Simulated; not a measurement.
antifluorite-structured Pa₂N

Computed with an electronic-structure code (plane waves, PAW, 420 eV cutoff): LDA, scalar-relativistic, collinear spin, 10×10×10 k-mesh, Gaussian smearing of 0.05 eV; PAW files: the program's generated set soft_2.

```cif
data_structure
_symmetry_space_group_name_H-M 'Fm-3m'
_symmetry_Int_Tables_number 225
_cell_length_a 5.8546
_cell_length_b 5.8546
_cell_length_c 5.8546
_cell_angle_alpha 90.000
_cell_angle_beta 90.000
_cell_angle_gamma 90.000
_cell_volume 200.68
loop_
_atom_site_label
_atom_site_type_symbol
_atom_site_symmetry_multiplicity
_atom_site_Wyckoff_symbol
_atom_site_fract_x
_atom_site_fract_y
_atom_site_fract_z
_atom_site_occupancy
Pa1 Pa 8 c 0.25000 0.75000 0.75000 1
N1 N 4 a 0.00000 0.00000 0.00000 1
```

The structure was built from a prototype; whether the compound forms in it isn't claimed.

Magnetic state: non-magnetic, site spin moments none.

Which orbitals carry the states at the Fermi level, and how many states are there?

Within 0.1 eV of it: Pa 5f 59 %, Pa 6d 31 % (shares among the projected shells). The density of states at the Fermi level is about 5.6 states/eV per cell, averaged over 0.3 eV.

Density of states (tetrahedra, averaged over 0.4 eV; states/eV per cell of 3 atoms; energy in eV from the Fermi level; projections on Löwdin-orthogonalised atomic orbitals, summed over sites):

```tsv
E	total	Pa 5f up	Pa 5f down	N 2p	Pa 6d up	Pa 6d down
-6.45	0.9	0.0	0.0	0.4	0.2	0.2
-6.05	1.3	0.0	0.0	0.6	0.2	0.2
-5.65	1.8	0.1	0.1	0.9	0.3	0.3
-5.25	3.2	0.2	0.2	1.7	0.5	0.5
-4.85	3.8	0.2	0.2	2.1	0.4	0.4
-4.45	3.4	0.2	0.2	2.1	0.3	0.3
-4.05	0.4	0.0	0.0	0.3	0.0	0.0
-3.65	0.0	0.0	0.0	0.0	0.0	0.0
-3.25	0.0	0.0	0.0	0.0	0.0	0.0
-2.85	0.1	0.0	0.0	0.0	0.1	0.1
-2.45	2.3	0.3	0.3	0.1	0.6	0.6
-2.05	2.5	0.4	0.4	0.1	0.7	0.7
-1.65	1.7	0.3	0.3	0.1	0.4	0.4
-1.25	1.3	0.3	0.3	0.0	0.3	0.3
-0.85	3.1	1.0	1.0	0.1	0.5	0.5
-0.45	3.8	1.1	1.1	0.1	0.7	0.7
-0.05	4.7	1.4	1.4	0.1	0.7	0.7
0.35	6.9	2.4	2.4	0.2	0.7	0.7
0.75	10.1	4.0	4.0	0.3	0.6	0.6
1.15	10.6	4.5	4.5	0.3	0.4	0.4
1.55	11.3	4.9	4.9	0.2	0.4	0.4
1.95	8.1	3.6	3.6	0.2	0.2	0.2
2.35	4.3	2.0	2.0	0.1	0.1	0.1
2.75	5.8	2.4	2.4	0.3	0.3	0.3
3.15	4.3	1.6	1.6	0.2	0.4	0.4
3.55	3.0	0.8	0.8	0.2	0.5	0.5
3.95	3.3	0.6	0.6	0.2	0.8	0.8
```

With 31 valence electrons in the calculation's cell and no magnetic order, the bands, two electrons each, can't all be full or empty: band theory demands a metal. (Only strong correlation, outside this picture, could make a Mott insulator of it.)

Scalar-relativistic only: spin–orbit splittings of the heavy atoms' levels are missing. The run wasn't fully tested for a lower electronic state. The starting moments died out; a magnetic state reached from other starts isn't excluded.

Run time: the run behind this (3 atoms in its input, 2 SCF iterations) took 12 s (wall time) on 4 threads (processor not recorded). The program was a development build.
